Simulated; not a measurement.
Input deck for the program, then the block of the output on the nuclei.

The cell is a Materials Project structure (computed, not necessarily an observed phase), atoms as given.

```yaml
crystal:
  lattice:
    - [6.3170650291, 0.0, 0.0]
    - [0.0, 5.80840937, 0.0]
    - [-1.7679791403, 0.0, 8.2961237037]
  atoms:
    - { symbol: La, position: [0.66182163, 0.20079292, 0.68726528] }
    - { symbol: La, position: [0.33817837, 0.70079292, 0.31273472] }
    - { symbol: Hf, position: [0.80704075, 0.21124203, 0.22217015] }
    - { symbol: Hf, position: [0.19295925, 0.71124203, 0.77782985] }
    - { symbol: F, position: [0.43470623, 0.36822745, 0.46753964] }
    - { symbol: F, position: [0.56529377, 0.86822745, 0.53246036] }
    - { symbol: F, position: [0.95063533, 0.93098361, 0.77505848] }
    - { symbol: F, position: [0.04936467, 0.43098361, 0.22494152] }
    - { symbol: F, position: [0.9752183, 0.45816855, 0.7612527] }
    - { symbol: F, position: [0.0247817, 0.95816855, 0.2387473] }
    - { symbol: F, position: [0.44310143, 0.50011097, 0.78566094] }
    - { symbol: F, position: [0.55689857, 0.00011097, 0.21433906] }
    - { symbol: F, position: [0.75584373, 0.2012243, 0.98346287] }
    - { symbol: F, position: [0.24415627, 0.7012243, 0.01653713] }
    - { symbol: F, position: [0.85713974, 0.2190078, 0.46209676] }
    - { symbol: F, position: [0.14286026, 0.7190078, 0.53790324] }
    - { symbol: F, position: [0.38437007, 0.98660138, 0.78844382] }
    - { symbol: F, position: [0.61562993, 0.48660138, 0.21155618] }
kpoints:
  mp_grid: { grid: [4, 4, 3] }
scf:
  occupations: { method: fermi_dirac, width: 0.02 }
hamiltonian:
  xc: r2scan
  pseudopotentials: { kind: paw }
output:
  forces: true
  stress: true
  populations: true
  efg:
    quadrupole_moments_barn: { La: 0.206, Hf: 3.365 }
    contact_densities: true
  write_density: true
  write_potential: true
  elf: true
  volumetric_format: npy
```

```sh
dft run input.yaml --threads 1 --pin off --max-ram 2560MiB --backend cpu --events-out ev --progress --plain --runs-dir out
```

Of the output, the block on the nuclei alone is shown; the set-up, the SCF iterations, energies, forces and stress are cut. One atom of each set with nearly equal values is shown.

```
--- PAW observables at the nuclei: V_zz in 10²¹ V/m², potentials from the cell's mean, atoms counted from 1 ---
  atom   1  La V_zz =    +7.978295   η = 0.9322   by run symmetry: allowed   C_q = +39.7403 MHz
            electrostatic potential = -9868.564023 V   contact ρ = 2245802.750836 e/Å³
  atom   3  Hf V_zz =    +3.459966   η = 0.4161   by run symmetry: allowed   C_q = +281.5213 MHz
            electrostatic potential = -14170.441066 V   contact ρ = 7525041.117419 e/Å³
  atom   5  F  V_zz =    +3.468247   η = 0.6546   by run symmetry: allowed
            electrostatic potential = -737.764776 V   contact ρ = 3120.478411 e/Å³
  atom   7  F  V_zz =    +4.895211   η = 0.1766   by run symmetry: allowed
            electrostatic potential = -736.891937 V   contact ρ = 3120.025674 e/Å³
  atom   9  F  V_zz =    +4.962848   η = 0.2089   by run symmetry: allowed
            electrostatic potential = -736.845039 V   contact ρ = 3120.012333 e/Å³
  atom  11  F  V_zz =    +4.649197   η = 0.3303   by run symmetry: allowed
            electrostatic potential = -736.867748 V   contact ρ = 3120.084729 e/Å³
  atom  13  F  V_zz =    +5.023544   η = 0.0907   by run symmetry: allowed
            electrostatic potential = -736.975504 V   contact ρ = 3120.031103 e/Å³
  atom  15  F  V_zz =    +4.424249   η = 0.0949   by run symmetry: allowed
            electrostatic potential = -737.020405 V   contact ρ = 3120.158697 e/Å³
  atom  17  F  V_zz =    +4.822603   η = 0.1637   by run symmetry: allowed
            electrostatic potential = -736.915334 V   contact ρ = 3120.081315 e/Å³
```

The run took 4 min of wall time (4 min of CPU time) and 1.3 GiB at its peak, on 1 thread of Arm Neoverse V1 (aarch64; 8 cores open to the job, memory cap 2.5 GiB, no GPU), a shared host with a load of 0.7 a core.

Without spin–orbit coupling the gradients at and beside Hf can be off by some per cent, at some sites by more.
